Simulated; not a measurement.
Zn started on a Ga site next to Zn started on a Ga site in wurtzite GaN, 96 atoms, charge 0

Method: DFT, PBEsol, PAW, plane waves.

Command:

```sh
dft run in.yaml --threads 4 --pin off --max-ram 42750MiB --runs-dir r --events-out ev --progress --plain --backend cuda --devices 0, --max-vram 37GiB
```

The input less its lattice and atoms (starting moments on atoms near the defect: 2 μB in all):

```yaml
crystal:
  symmetry: { detect: false }
kpoints:
  mp_grid: { grid: [1, 1, 1], shift: [0.25, 0.25, 0.25] }
hamiltonian:
  xc: pbesol
magnetization:
  spin_polarized: true
scf:
  occupations: { method: fermi_dirac, width: 0.01 }
relax:
  f_tol: 0.03
  max_steps: 80
  escape_saddle: false
  adjacent_minimum: "off"
output:
  forces: true
  eigenvalues: true
  populations: true
```

Start:

```
Ga Zn N
1.0
     9.54824    0.00000    0.00000
     0.00000   11.02535    0.00000
     0.00000    0.00000   10.37124
Ga Zn N
46 2 48
Cartesian
  1.5759 0.9242 2.5870
  1.5911 0.8942 7.7843
  9.5457 3.6525 2.6038
  0.0051 3.6675 7.7726
  4.7831 0.9365 2.5618
  4.7720 0.9248 7.7555
  3.2000 3.6819 7.7478
  1.5894 6.4187 2.5867
  1.5497 6.4374 7.7862
  9.5454 9.2340 2.5760
  0.0161 9.1805 7.7868
  7.9801 0.9078 2.5826
  7.9396 0.9376 7.7819
  6.3684 3.6552 2.5992
  6.3744 3.6595 7.7672
  4.7636 6.3961 2.6098
  4.7629 6.4292 7.7816
  3.2235 9.1944 2.5594
  3.1885 9.2375 7.7872
  7.9625 6.4512 2.5792
  7.9738 6.4435 7.8047
  6.3444 9.1685 2.5962
  6.3430 9.1763 7.7904
  0.0189 1.8461 5.2087
  9.5249 1.8194 10.3650
  3.1719 1.8079 5.2195
  3.2177 1.8685 10.3647
  1.6066 4.5841 5.1986
  1.5801 4.5996 10.3572
  0.0326 7.3652 5.1983
  9.5207 7.3862 10.3602
  6.3490 1.8399 5.1474
  6.3538 1.8254 0.0130
  4.8037 4.6014 0.0038
  3.1869 7.3452 5.1993
  3.1686 7.3367 0.0274
  1.5982 10.1098 5.1729
  1.5968 10.0726 0.0178
  7.9909 4.6248 5.1520
  7.9628 4.6205 0.0003
  6.3765 7.3678 5.2029
  6.3711 7.3365 0.0136
  4.7922 10.1333 5.1970
  4.7728 10.0962 0.0122
  7.9582 10.1122 5.2020
  7.9246 10.1138 10.3695
  3.1546 3.6678 2.5662
  4.7751 4.5871 5.2023
  9.5135 1.8234 1.9165
  9.5480 1.8075 7.1321
  3.1635 1.8224 1.9154
  3.1953 1.8520 7.1289
  1.6040 4.5941 1.9451
  1.6009 4.5539 7.1361
  9.5426 7.3491 1.9868
  0.0142 7.3789 7.1480
  6.3617 1.8310 1.9470
  6.3499 1.8662 7.1399
  4.7622 4.5693 1.9408
  4.7638 4.5993 7.1069
  3.1482 7.3437 1.9337
  3.1644 7.3169 7.1392
  1.6019 10.0972 1.9511
  1.5540 10.1334 7.1409
  7.9441 4.6028 1.9854
  7.9337 4.5901 7.1685
  6.3795 7.3612 1.9320
  6.3669 7.3212 7.1213
  4.7950 10.1266 1.9668
  4.7671 10.0875 7.1600
  7.9530 10.1160 1.9250
  7.9488 10.1089 7.1388
  1.5834 0.9106 4.5458
  1.6173 0.9210 9.7303
  0.0034 3.6863 4.5614
  0.0270 3.6433 9.7186
  4.7722 0.9214 4.5398
  4.7891 0.9273 9.6990
  3.1813 3.6921 4.5107
  3.2161 3.6649 9.7238
  1.6301 6.4529 4.5480
  1.5487 6.4646 9.7540
  9.5234 9.1681 4.5206
  0.0183 9.1699 9.7254
  7.9869 0.9178 4.5418
  7.9427 0.9306 9.7162
  6.3994 3.6569 4.5994
  6.3610 3.6667 9.7390
  4.7553 6.4208 4.5631
  4.7690 6.4464 9.7405
  3.1639 9.1623 4.5106
  3.1756 9.1785 9.7266
  7.9404 6.3899 4.5356
  7.9500 6.4627 9.7058
  6.3435 9.2002 4.5183
  6.3573 9.1781 9.7347
```

Steps:

```
 step  energy less the first (eV)  largest force component (eV/Å)
start                       0.000                           1.574
    1                      -0.861                           0.875
    2                      -1.200                           0.277
    3                      -1.206                           0.185
    4                      -1.211                           0.025
    5                      -1.211                           0.025
```

End:

```
Ga Zn N
1.0
     9.54824    0.00000    0.00000
     0.00000   11.02535    0.00000
     0.00000    0.00000   10.37124
Ga Zn N
46 2 48
Direct
  0.16702 0.08310 0.24951
  0.16599 0.08303 0.74965
  0.00094 0.33344 0.25015
  0.99943 0.33321 0.74961
  0.49901 0.08356 0.24960
  0.49971 0.08332 0.74939
  0.33310 0.33292 0.74936
  0.16737 0.58284 0.24994
  0.16699 0.58330 0.74967
  0.99984 0.83335 0.25000
  0.99991 0.83312 0.74998
  0.83313 0.08392 0.24997
  0.83305 0.08346 0.74973
  0.66561 0.33363 0.25051
  0.66607 0.33340 0.74929
  0.50138 0.58305 0.25065
  0.50021 0.58301 0.74926
  0.33363 0.83326 0.24983
  0.33336 0.83325 0.74980
  0.83375 0.58308 0.24974
  0.83318 0.58320 0.74968
  0.66746 0.83360 0.25022
  0.66667 0.83338 0.74979
  0.99976 0.16709 0.49949
  0.99977 0.16662 0.99991
  0.33202 0.16676 0.49894
  0.33277 0.16592 0.00074
  0.16739 0.41660 0.49969
  0.16632 0.41639 0.00062
  0.99996 0.66636 0.49992
  0.00005 0.66627 0.99992
  0.66587 0.16731 0.49940
  0.66613 0.16639 0.99976
  0.49936 0.41648 0.00034
  0.33428 0.66641 0.49947
  0.33333 0.66650 0.99989
  0.16616 0.91631 0.49997
  0.16648 0.91644 0.99994
  0.83219 0.41675 0.49954
  0.83299 0.41641 0.00008
  0.66622 0.66718 0.49949
  0.66665 0.66654 0.99996
  0.49988 0.91659 0.49964
  0.49996 0.91657 0.99996
  0.83358 0.91697 0.50016
  0.83327 0.91657 0.99987
  0.33439 0.33260 0.25010
  0.49850 0.41750 0.49911
  0.99986 0.16660 0.18815
  0.99964 0.16659 0.68776
  0.33279 0.16149 0.18657
  0.33267 0.16587 0.68813
  0.16252 0.41904 0.18696
  0.16607 0.41670 0.68861
  0.00011 0.66697 0.18812
  0.00001 0.66658 0.68815
  0.66627 0.16635 0.18780
  0.66651 0.16646 0.68788
  0.50441 0.41940 0.18653
  0.49954 0.41657 0.69377
  0.33375 0.66673 0.18802
  0.33340 0.66688 0.68801
  0.16619 0.91553 0.18799
  0.16643 0.91627 0.68813
  0.83375 0.41653 0.18813
  0.83314 0.41668 0.68797
  0.66815 0.66776 0.18790
  0.66696 0.66700 0.68815
  0.50069 0.91596 0.18814
  0.49997 0.91651 0.68793
  0.83367 0.91714 0.18804
  0.83347 0.91671 0.68830
  0.16531 0.08212 0.43789
  0.16566 0.08285 0.93754
  0.00012 0.33359 0.43826
  0.99949 0.33298 0.93763
  0.49952 0.08317 0.43807
  0.49984 0.08302 0.93746
  0.33027 0.33128 0.44245
  0.33250 0.33263 0.93820
  0.16688 0.58364 0.43831
  0.16669 0.58335 0.93781
  0.99972 0.83307 0.43816
  0.99970 0.83303 0.93812
  0.83347 0.08321 0.43807
  0.83302 0.08318 0.93800
  0.67120 0.33116 0.43658
  0.66668 0.33290 0.93818
  0.50100 0.58876 0.43686
  0.49991 0.58367 0.93820
  0.33281 0.83401 0.43801
  0.33314 0.83335 0.93808
  0.83357 0.58364 0.43803
  0.83327 0.58312 0.93802
  0.66753 0.83475 0.43826
  0.66662 0.83336 0.93801
```

The run converged.

Time: 16 s of wall time on one NVIDIA H100 with 4 processor threads, on a host shared with other runs; peak host memory 1.7 GiB.

(1) How much energy did the relaxation gain, and which atom moved most?

The moment started at 2 μB and ended at 2.0 μB; no other spin state is shown. The one k point has no symmetry partners, which can distort the end along one axis.

## Answers

(1) 1.21 eV in 5 steps, from a start with small random displacements; atom 79 (N) moved 0.09 Å, the median atom 0.03 Å (drift of the whole cell removed).
